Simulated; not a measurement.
A starting guess for ZrTiB4:

```xyz
6
Lattice="3.0925 0.0000 0.0000 0.0000 3.2998 0.0000 0.0000 0.0000 5.3564" Properties=species:S:1:pos:R:3 pbc="T T T"
Ti     0.0000     0.0000     0.0000
B      1.5462     1.6499     0.8927
B      0.0000     1.6499     1.7855
Zr     1.5462     0.0000     2.6782
B      0.0000     1.6499     3.5709
B      1.5462     1.6499     4.4636
```

**Question.** What pressure and largest force component does PBEsol in a plane-wave PAW code find here?

**Answer.** 5.0 GPa and 0.88 eV/Å.

**Question.** Cell and atoms are relaxed under the start's symmetry. What changes?

**Answer.** The volume grows by 1.9 % and the energy changes by -15 meV/atom; space group Pmmm. Structure at the end of this first relaxation, on a coarse k-mesh:
```xyz
6
Lattice="3.0918 0.0000 0.0000 0.0000 3.3634 0.0000 0.0000 0.0000 5.3538" Properties=species:S:1:pos:R:3 pbc="T T T"
Ti     0.0000     0.0000     0.0000
B      1.5459     1.6817     0.8640
B      0.0000     1.6817     1.7446
Zr     1.5459     0.0000     2.6769
B      0.0000     1.6817     3.6092
B      1.5459     1.6817     4.4898
```

The start of the workflow was typed in or built on a structure type; neither database checked (COD, Materials Project) lists it. Whether it is the stable phase at ambient conditions was not checked. Symmetry was held in the PBEsol relaxation; whether a distortion lowers the energy is not shown. No spin polarisation was allowed.

Potentials: the earlier of the program's two PAW sets. The files were generated under PBE; for other functionals the program regenerates the frozen cores, and for LDA and PBEsol the local potential too.
